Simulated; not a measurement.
**Trial inputs on Sn₂Pt**

The reference input for the program (plane-wave DFT with PAW):

```yaml
crystal:
  lattice:
    - [0.0, 3.2125, 3.2125]
    - [3.2125, 0.0, 3.2125]
    - [3.2125, 3.2125, 0.0]
  atoms:
    - { symbol: Sn, position: [0.25, 0.25, 0.25] }
    - { symbol: Sn, position: [0.75, 0.75, 0.75] }
    - { symbol: Pt, position: [0.0, 0.0, 0.0] }
basis:
  ecutwfc: 420
kpoints:
  mp_grid: { grid: [6, 6, 6] }
hamiltonian:
  xc: pbe
scf:
  occupations: { method: gaussian, width: 0.1 }
output:
  forces: true
  stress: true
  eigenvalues: true
```

Command:

```bash
dft run input.yaml --threads 1 --pin off --max-ram 1331MiB --backend cpu --events-out ev --progress --plain --runs-dir out
```

The run converges in 6 SCF iterations on 16 irreducible k-points: pressure 6.33 GPa, no gap.

The inputs are trials, many of them unsound on purpose. Their numbers show the effect of the settings and aren't properties of the material. Each trial's input is given as a difference from the reference's; energies are extrapolated to zero smearing where there is one, and pressure is positive in compression. Charged cells sit in a uniform background, and their pressures hang on that convention.

**Question.** Trial 1:

```diff
+total_charge: -1
 basis:
-  ecutwfc: 420
+  ecutrho_ratio: 3
+magnetization:
+  spin_polarized: true
+  initial_magnetization: 3.0
+  spin_locking: { lock_magnetization: hard }
```

How does this run end?

**Answer.** The run converges in 11 SCF iterations on 16 irreducible k-points: pressure 15.35 GPa (with the neutralising background of the charged cell), no gap, cell moment 3.00 μB. It warns that the density cutoff lies under the recommended one; that the SCF threshold is loose for the stress.

**Question.** Trial 2:

```diff
 hamiltonian:
-  xc: pbe
+  xc: rpbe
+  dispersion: d3bj
 scf:
-  occupations: { method: gaussian, width: 0.1 }
+  occupations: { method: fixed }
+  n_extra_bands: 3
+  max_iter: 58
 output:
-  forces: true
+  forces: false
```

What happens?

**Answer.** The run converges in 6 SCF iterations on 16 irreducible k-points: pressure -15.69 GPa, no gap. It warns that bands overlap at the filling; that the bands looked metallic on the way.

**Question.** Trial 3 (origin moved):

```diff
 crystal:
   atoms:
-    - { symbol: Sn, position: [0.25, 0.25, 0.25] }
-    - { symbol: Sn, position: [0.75, 0.75, 0.75] }
-    - { symbol: Pt, position: [0.0, 0.0, 0.0] }
+    - { symbol: Sn, position: [0.252, 0.713, 1.072] }
+    - { symbol: Sn, position: [0.752, 1.213, 1.572] }
+    - { symbol: Pt, position: [0.002, 0.463, 0.822] }
+total_charge: -2
 basis:
-  ecutwfc: 420
+  ecutwfc: 280
 kpoints:
-  mp_grid: { grid: [6, 6, 6] }
+  mp_grid: { grid: [2, 7, 4] }
 scf:
-  occupations: { method: gaussian, width: 0.1 }
+  occupations: { method: methfessel_paxton, width: 0.28 }
+  mixing: { algorithm: broyden, beta: 0.037, globalisation: backtrack }
+  initial_density: { chi_scale: 0, normalization: atom }
+  convergence: { dr2_threshold: "1e-6 eV" }
+  max_iter: 57
```

What happens?

**Answer.** The run converges in 18 SCF iterations on 30 irreducible k-points: pressure 13.52 GPa (with the neutralising background of the charged cell), largest force 0.117 eV/Å, no gap. It warns that the cutoff lies under the recommended one, 420 eV for these potentials; that the SCF threshold is loose for the forces; that the SCF threshold is loose for the stress; that the mesh lowers the symmetry.

**Question.** Trial 4:

```diff
 crystal:
+  symmetry: { tolerance: 0.001 }
 kpoints:
-  mp_grid: { grid: [6, 6, 6] }
+  mp_grid: { grid: [4, 4, 4] }
 scf:
-  occupations: { method: gaussian, width: 0.1 }
+  occupations: { method: fermi_dirac, width: 0.37 }
```

What happens?

**Answer.** The run converges in 6 SCF iterations on 8 irreducible k-points: energy 3.94 meV per atom below the reference (the smearing is far too wide for the extrapolation to zero width), pressure 7.33 GPa, no gap.

**Question.** Trial 5:

```diff
 kpoints:
-  mp_grid: { grid: [6, 6, 6] }
+  mp_grid: { grid: [2, 2, 2] }
 scf:
-  occupations: { method: gaussian, width: 0.1 }
+  occupations: { method: tetrahedron }
```

What does the program give?

**Answer.** The run converges in 8 SCF iterations on 3 irreducible k-points: energy 177 meV per atom above the reference, pressure 4.09 GPa, no gap. It warns that the printed bands weren't solved further after the SCF; that forces and stress under tetrahedra may miss the energy's slope.

**Question.** Trial 6:

```diff
 basis:
-  ecutwfc: 420
+  ecutwfc: 550
```

What happens?

**Answer.** The run converges in 6 SCF iterations on 16 irreducible k-points: energy 1.78 meV per atom below the reference, pressure 6.30 GPa, no gap.

**Question.** Trial 7:

```diff
-basis:
-  ecutwfc: 420
+basis: {}
 kpoints:
-  mp_grid: { grid: [6, 6, 6] }
+  mp_grid: { kspacing: 0.38 }
 hamiltonian:
+  pseudopotentials: { kind: nc }
 scf:
+  max_iter: 300
+magnetization:
+  noncollinear: true
+  spin_orbit: true
```

What does the program give?

**Answer.** The program refuses the input:

```text
Error: inconsistent input (magnetization.spin_orbit, hamiltonian.pseudopotentials.kind): true requires a fully-relativistic hamiltonian.pseudopotentials.kind (nc_fr or paw_fr), or kind: all_electron without datasets and paw, which then solves Dirac's equation on LAPW. paw_fr resolves this project's PAW files (source: dft) by j as it reads them
```

Next try, with these keys changed back:

```diff
-magnetization:
-  noncollinear: true
-  spin_orbit: true
```

The run converges in 10 SCF iterations on 10 irreducible k-points: at 1143 eV, the cutoff that these potentials take when none is typed, pressure 6.02 GPa, no gap.

**Question.** Trial 8:

```diff
 basis:
-  ecutwfc: 420
+  ecutwfc: "38 Ry"
 kpoints:
+  band_path: { path: [VBM, CBM], npoints: 5 }
```

What happens?

**Answer.** The run converges in 6 SCF iterations on 16 irreducible k-points: energy 1.71 meV per atom below the reference, pressure 6.30 GPa, no gap.

**Question.** Trial 9:

```diff
 kpoints:
-  mp_grid: { grid: [6, 6, 6] }
+  mp_grid: { grid: [1, 1, 3] }
 hamiltonian:
-  xc: pbe
+  xc: rpbe
 scf:
+  max_iter: 20
```

What happens?

**Answer.** The run converges in 8 SCF iterations on 2 irreducible k-points: pressure 32.64 GPa, largest force 2.855 eV/Å, no gap. It warns that the mesh lowers the symmetry. Forces of RPBE on these PAW sets can be off by 10 %.

**Question.** Trial 10 (volume scaled far):

```diff
 crystal:
   lattice:
-    - [0.0, 3.2125, 3.2125]
-    - [3.2125, 0.0, 3.2125]
-    - [3.2125, 3.2125, 0.0]
+    - [0.0, 4.6332267446, 4.6332267446]
+    - [4.6332267446, 0.0, 4.6332267446]
+    - [4.6332267446, 4.6332267446, 0.0]
 kpoints:
-  mp_grid: { grid: [6, 6, 6] }
+  mp_grid: { grid: [4, 4, 4] }
 hamiltonian:
+  dispersion: d4
 scf:
-  occupations: { method: gaussian, width: 0.1 }
+  occupations: { method: gaussian, width: 0.0051 }
+  n_extra_bands: 8
+  mixing: { ndim: 2 }
+  initial_density: { chi_scale: 0, normalization: atom }
+  convergence: { dr2_threshold: "1e-4 eV" }
+  max_iter: 82
 output:
+  optics: { e_range: [0, 10], sigma: 0.2 }
```

How does this run end?

**Answer.** The run converges in 10 SCF iterations on 8 irreducible k-points: pressure -7.25 GPa, no gap. It warns that the SCF threshold is loose for the forces; that optics were asked on partly filled bands; that not every printed level is settled; that the SCF threshold is loose for the stress.

**Question.** Trial 11:

```diff
 hamiltonian:
-  xc: pbe
+  xc: pbesol
+  dispersion: d3bj
 scf:
-  occupations: { method: gaussian, width: 0.1 }
+  occupations: { method: cold }
+  eigensolver: { kind: davidson }
+  max_iter: 80
```

What does the program give?

**Answer.** The run converges in 7 SCF iterations on 16 irreducible k-points: pressure -2.02 GPa, no gap.

**Question.** Trial 12:

```diff
 crystal:
   atoms:
-    - { symbol: Pt, position: [0.0, 0.0, 0.0] }
+    - { symbol: Pt, position: [0.0, 0.0, 0.0], spin: -3.0 }
 kpoints:
-  mp_grid: { grid: [6, 6, 6] }
+  mp_grid: { grid: [1, 1, 1], shift: [0.25, 0.25, 0.25] }
 hamiltonian:
-  xc: pbe
+  xc: pw92
 scf:
+  lower_state_search: "off"
 output:
+  populations: true
+magnetization:
+  spin_polarized: true
```

How does this run end?

**Answer.** The run converges in 15 SCF iterations on 1 irreducible k-point: pressure 27.07 GPa, largest force 3.031 eV/Å, gap on the sampled k-points 0.59 eV (the reference is a metal, so it comes from the sampling or the changed settings), cell moment -2.00 μB.

Run times: 13 of the runs behind this (inputs of 3 atoms) took 0.52 to 31 s of wall time each (median 1.1 s), on one thread (processor not recorded). For example: RPBE single point, 0.57 s; RPBE+D3(BJ) single point, 1.1 s; PBEsol+D3(BJ) single point, 1.4 s; PBE single point (8 runs), 0.52 to 4.2 s each; PBE+D4 single point, 31 s. The times give a sense of scale, and aren't a controlled comparison. The program was a development build.
